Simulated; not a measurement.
Relaxed Ba (bcc, W type):

```xyz
2
Lattice="-5.0212 5.0212 5.0212 2.5106 -2.5106 2.5106 2.5106 2.5106 -2.5106" Properties=species:S:1:pos:R:3 pbc="T T T"
Ba     0.0000     0.0000     0.0000
Ba    -2.5106     2.5106     2.5106
```

In each cell atom 2 (Ba, nearest neighbour Ba at 4.348 Å; its periodic images, 4.3 Å or more away, move with it) moves by s·(1.000, 0.000, 0.000) (along Cartesian x), the rest being held.

The numbers are results of PBE (plane waves to 420 eV, PAW, scalar-relativistic), not measurements. k mesh 11×11×11 (Γ-centred), Fermi-Dirac smearing 0.05 eV. Energies are smeared free energies. With partly filled bands, energies and forces of such displacements shift with the k mesh and the smearing. Ba was relaxed with its symmetry unable to fall. The relaxation of Ba began in Cmcm and ended in this group. The zero of ΔE is the undisplaced structure. The last digit holds for this mesh only.

| s (Å) | ΔE (meV/cell) |
|---|---|
| -1.300 | 415.6 |
| -1.040 | withheld |
| -0.780 | 192.2 |
| -0.520 | 90.2 |
| -0.260 | 23.0 |
| 0.000 | 0.0 |
| 0.260 | 23.0 |
| 0.520 | 90.2 |
| 0.780 | 192.2 |
| 1.040 | withheld |
| 1.300 | 415.6 |

Fit an even polynomial form (powers 2, 4, 6) to the given rows and predict ΔE at s = -1.040.

Least squares on the 9 given rows: ΔE = (345.6)·s² + (-43.09)·s⁴ + (-9.418)·s⁶, in meV/cell with s in Å; root-mean-square residual 0.09 meV/cell. At -1.040 the fit gives 311.5 meV/cell; the calculation gives 307.0 meV/cell, so the interpolation is off by 4.5 (+1.5 %). The quadratic term alone would give 373.8 meV/cell.

(For displaced atoms, the force is minus the slope of the energy, and its curvature is a force constant, which sets phonon frequencies.)
